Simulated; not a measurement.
FeBiO$_{3}$ in space group Amm2 (No. 38; Bi on 2b, Fe on 2a, O on 2b, O on 4d), PBEsol (plane waves, PAW), all energies at zero smearing, with the estimated change up to a 700 eV cutoff added, with one set of potentials and settings (totals compare only within such a set). Cell of 10 atoms (2 Bi, 2 Fe, 6 O): -36748.856 eV.

```csv
element,reference phase,E (eV/atom)
Bi,"R-3m, 2 atoms in the cell",-12244.4675
Fe,"Im-3m, 1 atoms in the cell, spin-polarised",-4448.8575
O,"C2/m, 4 atoms in the cell, spin-polarised",-558.3609
```

Formation energy per atom, worked out: (-36748.856 − 2×(-12244.4675) − 2×(-4448.8575) − 6×(-558.3609))/10 = -1.204 eV/atom (-116 kJ per mol of atoms), at 0 K, without zero-point energy or fitted corrections.

The start of the workflow was typed in or built on a structure type; neither database checked (COD, Materials Project) lists it. It is not the phase usual at ambient conditions (space group No. 161). The cell was relaxed with PBEsol under the symmetry of its start, as lowered by the spin order; its stability against distortions is not shown here. Spin order of the final state: antiferromagnetic, chosen from 5 collinear starts compared on coarse meshes (ties went to the first, and starts can fall back to one state), not a proven ground state. No Hubbard U is applied. The references are the lowest solids computed at this level, not always the standard phases (solids in place of the gases). Spin–orbit coupling is left out wherever it is not named.

Potentials: the earlier of the program's two PAW sets. The files were generated under PBE; for other functionals the program regenerates the frozen cores, and for LDA and PBEsol the local potential too.
